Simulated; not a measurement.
**How far is this AsO from the hull?**

All numbers below come from DFT PBE, scalar-relativistic, plane waves, PAW. Settings: cutoff 420 eV, Γ-centred meshes spaced at most about 0.3 Å⁻¹, and about 0.25 Å⁻¹ or finer for metals (2π included), Gaussian smearing. No spin polarisation.

Energies over the elements count from the elements' standard structures at the same level (O₂ as a molecule), with no fitted energy shifts.

These are static total energies at zero pressure. No dispersion correction is applied, so the spacing and binding between layers, chains or molecules are poorly described (AsO P4/nmm, As2O3 P2_1/c). The reference form of As is held partly by dispersion forces, which this level lacks.

The competitors are the elements and 3 reference phases of this chemical system (from databases or known types: As2O3, As2O5, AsO2), relaxed at the same level; other known phases may be missing.

The candidate was reached from: FeS type (P4/nmm).

```
As O
1.0
     3.90283    0.00000    0.00000
     0.00000    3.90283    0.00000
     0.00000    0.00000    3.96837
As O
2 2
Direct
  0.50000 0.00000 0.22435
  0.00000 0.50000 0.77565
  0.50000 0.50000 0.00000
  0.00000 0.00000 0.00000
```

**Question.** Where does it stand against these competitors?

**Answer.** Not stable. Its formation energy is -0.213 eV/atom. The lowest competing mixture at this composition is this:

| phase | space group | source | share of atoms | ΔE_f (eV/atom) |
| --- | --- | --- | --- | --- |
| As | - | element | 0.1667 | -0.0010 |
| As2O3 | P2_1/c (No. 14) | Materials Project | 0.8333 | -1.193 |

The lowest database cell of As (-0.0010) lies slightly below the reference, hence the non-zero entry.

The mixture lies at -0.994 eV/atom, and the candidate lies 0.78 eV/atom above it. The candidate matches no cell in the subsets of the Crystallography Open Database and the Materials Project at hand. The margin is far too high for a likely synthesis. It has the litharge type.
